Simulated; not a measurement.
A plane-wave DFT run (scalar-relativistic PAW potentials unless the input names others): input and command.

```yaml
crystal:
  lattice:
    - [-2.7450591469, -2.7450591469, 0.0]
    - [-2.7450591469, 2.7450591469, 0.0]
    - [1.3725295735, 1.3725295735, -3.4254338172]
  atoms:
    - { symbol: B, position: [0.8234539721, 0.5, 0.6469079441] }
    - { symbol: B, position: [0.3234539721, 0.0, 0.6469079441] }
    - { symbol: B, position: [0.1765460279, 0.5, 0.3530920559] }
    - { symbol: B, position: [0.6765460279, 0.0, 0.3530920559] }
    - { symbol: Ru, position: [0.5, 0.5, 0.0] }
    - { symbol: Ru, position: [0.0, 0.0, 0.0] }
basis:
  ecutwfc: 420
kpoints:
  mp_grid: { grid: [10, 8, 10] }
hamiltonian:
  xc: pbe
  hubbard: { sites: [{ species: Ru, l: d, u_eff: 5.0 }], double_counting: fll }
scf:
  occupations: { method: gaussian, width: 0.1 }
output:
  forces: true
  eigenvalues: true
  stress: true
relax:
  adjacent_minimum: "off"
  f_tol: 0.015
  max_steps: 60
  cell: { stress_tol: 0.15 }
```

```bash
dft run input.yaml --threads 1 --pin off --max-ram 2560MiB --backend cpu --events-out ev --progress --plain --runs-dir out
```

Abridged log:
```
Basis set: ecut = 420 eV, 1041 PW (Γ), exchange–correlation on 54×54×54 points (8 copies of the dense FFT grid, shifted against one another)
Bands: 28, of which v1, the nominal top of the filled ones, is band 22 counted from 1 (21 counted from 0)
Symmetry: 16 space group operations
k-points: 155 of 800
SCF iter   1: F=—  HF=-12373.150599 eV  |F-HF|=—  |Δ(HF+E_count)|=         —  Δρ=1.46e-1  dr2=1.58e1  ethr=3.10e-3  ⟨swp⟩=5.1  Hψ=16345  notcnv=0
SCF iter   2: F=—  HF=-12370.202620 eV  |F-HF|=—  |Δ(HF+E_count)|=    2.95e0  Δρ=3.36e-2  dr2=2.06e-1  ethr=3.10e-3  ⟨swp⟩=2.6  Hψ=9583  notcnv=0  defer=244
SCF iter   3: F=—  HF=-12370.371876 eV  |F-HF|=—  |Δ(HF+E_count)|=   1.69e-1  Δρ=2.18e-2  dr2=1.07e-1  ethr=4.69e-4  ⟨swp⟩=1.4  Hψ=5608  notcnv=0  defer=237
SCF iter   4: F=—  HF=-12370.439997 eV  |F-HF|=—  |Δ(HF+E_count)|=   6.81e-2  Δρ=3.42e-3  dr2=3.32e-3  ethr=2.44e-4  ⟨swp⟩=2.1  Hψ=7684  notcnv=0  defer=238
SCF iter   5: F=—  HF=-12370.440331 eV  |F-HF|=—  |Δ(HF+E_count)|=   3.33e-4  Δρ=4.80e-4  dr2=1.37e-4  ethr=7.54e-6  ⟨swp⟩=2.1  Hψ=7277  notcnv=0  defer=237
SCF iter   6: F=—  HF=-12370.440352 eV  |F-HF|=—  |Δ(HF+E_count)|=   2.11e-5  Δρ=1.34e-4  dr2=7.02e-6  ethr=3.10e-7  ⟨swp⟩=2.3  Hψ=5967  notcnv=0  defer=238
SCF iter   7: F=—  HF=-12370.440354 eV  |F-HF|=—  |Δ(HF+E_count)|=   2.20e-6  Δρ=1.96e-5  dr2=1.05e-7  ethr=1.60e-8  ⟨swp⟩=2.1  Hψ=6213  notcnv=0  defer=238
SCF iter   8: F=-12370.440354 eV  HF=-12370.440354 eV  |F-HF|=1.73e-9  |Δ(HF+E_count)|=   3.69e-8  Δρ=3.64e-6  dr2=4.79e-9  ethr=2.27e-10  ⟨swp⟩=9.3  Hψ=17363  notcnv=0
SCF 1 converged in 8 iterations: F = -12370.440354 eV  dr2 = 4.79e-9
relax step   1: F+E_penalty+E_count = -12370.44035384 eV  Δ(F+E_penalty+E_count) = +0.000e0 eV  max|allowed force component| = 1.045e-1 eV/Å  Δτ_max = 0.0000 Å  P = -0.573 GPa  Ω = 51.624 Å³  (8 SCF iters, dr2 threshold 1.00e-7 eV, accepted)
Crystal: 6 atoms, lattice volume = 51.517 Å³
Basis set: ecut = 420 eV, 1025 PW (Γ), exchange–correlation on 54×54×54 points (8 copies of the dense FFT grid, shifted against one another)
Initial density: handed on by an earlier stage of this run
Initial wavefunctions: those handed on with the density
   ...
SCF iter   1: F=—  HF=-12370.442041 eV  |F-HF|=—  |Δ(HF+E_count)|=         —  Δρ=5.77e-4  dr2=6.10e-5  ethr=1.28e-7  ⟨swp⟩=2.4  Hψ=20382  notcnv=0
SCF iter   2: F=—  HF=-12370.442066 eV  |F-HF|=—  |Δ(HF+E_count)|=   2.47e-5  Δρ=3.45e-4  dr2=2.36e-5  ethr=1.28e-7  ⟨swp⟩=1.0  Hψ=4342  notcnv=0
SCF iter   3: F=—  HF=-12370.442076 eV  |F-HF|=—  |Δ(HF+E_count)|=   9.90e-6  Δρ=4.89e-5  dr2=1.20e-6  ethr=5.37e-8  ⟨swp⟩=2.7  Hψ=8049  notcnv=0
SCF iter   4: F=—  HF=-12370.442076 eV  |F-HF|=—  |Δ(HF+E_count)|=   2.02e-7  Δρ=1.88e-5  dr2=1.37e-7  ethr=2.73e-9  ⟨swp⟩=2.5  Hψ=7050  notcnv=0
SCF iter   5: F=-12370.442076 eV  HF=-12370.442076 eV  |F-HF|=7.77e-9  |Δ(HF+E_count)|=   7.22e-9  Δρ=4.01e-6  dr2=9.65e-9  ethr=3.02e-10  ⟨swp⟩=4.1  Hψ=14233  notcnv=0
SCF 3 converged in 5 iterations: F = -12370.442076 eV  dr2 = 9.65e-9
relax step   3: F+E_penalty+E_count = -12370.44207550 eV  Δ(F+E_penalty+E_count) = -2.913e-4 eV  max|allowed force component| = 7.632e-3 eV/Å  Δτ_max = 0.0047 Å  P = -0.061 GPa  Ω = 51.562 Å³  energy of the carried Pulay correction = +7.862e-5 eV  (5 SCF iters, dr2 threshold 1.33e-7 eV, accepted)
Initial wavefunctions: pseudopotential atomic-orbital guess (no wavefunctions were taken with the density)
SCF iter   1: F=—  HF=-12370.441997 eV  |F-HF|=—  |Δ(HF+E_count)|=         —  Δρ=6.68e-6  dr2=1.45e-8  ethr=2.19e-8  ⟨swp⟩=3.5  Hψ=28797  notcnv=0
SCF iter   2: F=—  HF=-12370.441997 eV  |F-HF|=—  |Δ(HF+E_count)|=   2.01e-7  Δρ=2.85e-6  dr2=1.52e-9  ethr=3.30e-11  ⟨swp⟩=2.4  Hψ=7436  notcnv=0
SCF iter   3: F=-12370.441997 eV  HF=-12370.441997 eV  |F-HF|=4.00e-11  |Δ(HF+E_count)|=  3.60e-10  Δρ=1.26e-6  dr2=4.08e-10  ethr=1.23e-12  ⟨swp⟩=5.0  Hψ=16499  notcnv=0
SCF 4 converged in 3 iterations: F = -12370.441997 eV  dr2 = 4.08e-10
SCF converged after 3 iterations
Free energy (F): -12370.441997 eV
Harris-Foulkes:  -12370.441997 eV  (|F-HF|=4.00e-11)
Internal energy: -12370.439528 eV  (E = F + TS)
E sigma→0 (E₀):  -12370.440762 eV
Entropy (-TS):   -0.002469 eV (-0.412 meV/atom)
Fermi energy:    18.277460 eV
--- Forces (eV/Å), atoms counted from 1 ---
  atom   1  B      0.00000000     0.00000000     0.00763811
  atom   2  B      0.00000000     0.00000000     0.00763811
  atom   3  B      0.00000000     0.00000000    -0.00763811
  atom   4  B      0.00000000     0.00000000    -0.00763811
  atom   5  Ru     0.00000000     0.00000000     0.00000000
  atom   6  Ru     0.00000000     0.00000000     0.00000000
--- Stress (GPa, compression-positive) ---
       -0.122402      -0.023827       0.000000
       -0.023827      -0.122402       0.000000
        0.000000       0.000000       0.062106
  P = ⅓ Tr σ = -0.0609 GPa (-0.609 kbar)
Occupation matrices written to <dir>
--- Relaxed structure (3 steps of the walk, 3 accepted, 1 SCFs on fresh bases) ---
  F+E_penalty+E_count = -12370.44199701 eV   max|allowed force component| = 7.638e-3 eV/Å   (the final SCF, on the basis selected at the relaxed cell)
  cell:  # Å, volume = 51.5623 Å³
    - [-2.74555314, -2.74555314, 0.0]
    - [-2.74314052, 2.74314052, 0.0]
    - [1.37277657, 1.37277657, -3.42313980]
  atoms:
    - { symbol: B, position: [0.82462059, 0.50000000, 0.64924119] }
    - { symbol: B, position: [0.32462059, 0.0, 0.64924119] }
    - { symbol: B, position: [0.17537940, 0.5, 0.35075880] }
    - { symbol: B, position: [0.67537940, 0.0, 0.35075880] }
    - { symbol: Ru, position: [0.5, 0.5, 0.0] }
    - { symbol: Ru, position: [0.0, 0.0, 0.0] }
```

Apart from outputs and empty bands, the input differs from a reference run on usual settings in hamiltonian.hubbard: not typed → {"sites": [{"species": "Ru", "l": "d", "u_eff": 5.0}], "double_counting": "fll"}. The reference, at the same start, ended its own course with a relaxed volume of 8.61 Å³/atom, pressure 0.01 GPa, largest force 0.010 eV/Å, no gap on the mesh. This run converged in 20 SCF iterations over all its steps (reference: 19) with an energy at zero smearing 1.7 eV/atom above the reference's (the Hamiltonian itself differs), a relaxed volume of 8.59 Å³/atom, pressure -0.06 GPa, largest force 0.008 eV/Å, no gap on the mesh.

The run took 71 s on 1 thread of Arm Neoverse V1, on a shared host, peak memory 0.67 GiB.